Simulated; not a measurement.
Data:

SrMoO$_{4}$:
```
CELL_PARAMETERS angstrom
     -2.70563     2.70563     5.99234
      2.70563    -2.70563     5.99234
      2.70563     2.70563    -5.99234
ATOMIC_POSITIONS crystal
  Sr 0.00000 0.00000 0.00000
  Sr 0.75000 0.25000 0.50000
  Mo 0.50000 0.50000 0.00000
  Mo 0.25000 0.75000 0.50000
  O  0.03056 0.43219 0.12582
  O  0.18219 0.55637 0.90162
  O  0.30637 0.90475 0.87418
  O  0.65475 0.28056 0.09838
  O  0.71944 0.81781 0.37418
  O  0.56781 0.69363 0.59838
  O  0.44363 0.34525 0.62582
  O  0.09525 0.96944 0.40162
```

This is the r²SCAN-relaxed structure. Tensor components refer to the Cartesian frame of this cell.

Task: All from r²SCAN (plane waves, PAW), unless another level is named. Give the formation energy from the elements (no fitted shifts).

Result: -2.75 eV/atom.

Task: And the band gap?

Result: 4.16 eV (direct).

Task: What about the hole effective mass, band 2 of 2 at the edge?

Result: 1.8 along x, 7.7 along z (mₑ).

Task: What about the electron effective mass with spin–orbit coupling?

Result: 1.9, 1.9, 6.5 mₑ (principal values).

Space group I4_1/a. The first step of the workflow began from a Materials Project structure, measured or hypothetical; the Crystallography Open Database files this formula in space group No. 88, but the cells were not matched. Its standing as an ambient phase is unchecked. The r²SCAN relaxation kept the symmetry of its start; whether a distortion lowers the energy is not shown. No spin polarisation was allowed. No Hubbard U is applied. The references are the lowest solids computed at this level, not always the standard phases (solids in place of the gases). Scalar-relativistic: spin–orbit coupling is off unless named, which matters more the heavier the elements.

Potentials: the later of the program's two PAW sets.
